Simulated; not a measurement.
SnGe: computed property card

SnGe:
```xyz
4
Lattice="4.2996 0.0000 0.0000 0.0000 4.3297 0.0000 0.0000 0.0000 6.1581" Properties=species:S:1:pos:R:3 pbc="T T T"
Ge     3.2247     0.0000     5.4863
Ge     1.0749     0.0000     0.6717
Sn     1.0749     2.1649     2.1979
Sn     3.2247     2.1649     3.9602
```

Space group Pmma (No. 51); conventional cell a = 4.2996 Å, b = 4.3297 Å, c = 6.1581 Å, α = 90.00°, β = 90.00°, γ = 90.00°.

Method: PBEsol in a plane-wave PAW code. The cell and atoms are relaxed at this level. Other levels are named where they apply.

**Cell and energy**

```json
{
  "volume_per_atom": "28.66 Å³",
  "density": "5.54 g/cm³",
  "Formation energy from the elements (no fitted shifts)": "0.076 eV/atom"
}
```

**Electronic structure**

```json
{
 "electronic_character": "metallic (no gap)",
 "Density of states at the Fermi level": "0.07 states/eV per atom (mean over ±0.08 eV)"
}
```

**Mechanics**

```json
{
 "Bulk modulus (Birch–Murnaghan fit)": "509 kbar",
 "Pressure derivative B′": "4.8"
}
```

The start of the workflow was typed in or built on a structure type; neither database checked (COD, Materials Project) lists it. Whether it is the stable phase at ambient conditions was not checked. Symmetry was held in the PBEsol relaxation; whether a distortion lowers the energy is not shown. The references are the lowest solids computed at this level, not always the standard phases. Scalar-relativistic: spin–orbit coupling is off unless named, which matters more the heavier the elements.

Potentials: the earlier of the program's two PAW sets. The files were generated under PBE; for other functionals the program regenerates the frozen cores, and for LDA and PBEsol the local potential too.
